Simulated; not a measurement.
Polymorphs of InAs, each relaxed with PBE in a plane-wave PAW code:

A: wurtzite (P6_3mc), a = b = 4.3656 Å, c = 7.1710 Å, α = β = 90.00°, γ = 120.00°

B: rock salt (Fm-3m), a = b = c = 5.750 Å, α = β = γ = 90.00°

C: CsCl type (Pm-3m), a = 3.574 Å, b = 3.574 Å, c = 3.574 Å, α = 90.00°, β = 90.00°, γ = 90.00°

D: P-6m2, a = b = 4.016 Å, c = 3.542 Å, α = β = 90.00°, γ = 120.00°

E: NiAs type (P6_3/mmc), a = 4.034 Å, b = 4.034 Å, c = 6.842 Å, α = 90.00°, β = 90.00°, γ = 120.00°

F: zinc blende (F-43m), a = b = c = 6.1865 Å, α = β = γ = 90.00°

**Question.** Order them by energy per atom at 0 K (lowest first) at the level PBE.

**Answer.** F (+0 meV/atom), A (+8 meV/atom), B (+202 meV/atom), E (+241 meV/atom), D (+309 meV/atom), C (+426 meV/atom)

Constructed cells (a structure type filled with these elements, in neither database checked): C; D; E. Not the usual ambient phase: A; B; C; D; E. All cells were relaxed under the symmetry of their starts (and spin orders); stability against distortions was not tested throughout. Scalar-relativistic: spin–orbit coupling is off unless named, which matters more the heavier the elements.

Energies hold the estimated change up to a 700 eV cutoff; steps of a few meV lie near the error of the meshes.

Potentials: the later of the program's two PAW sets.
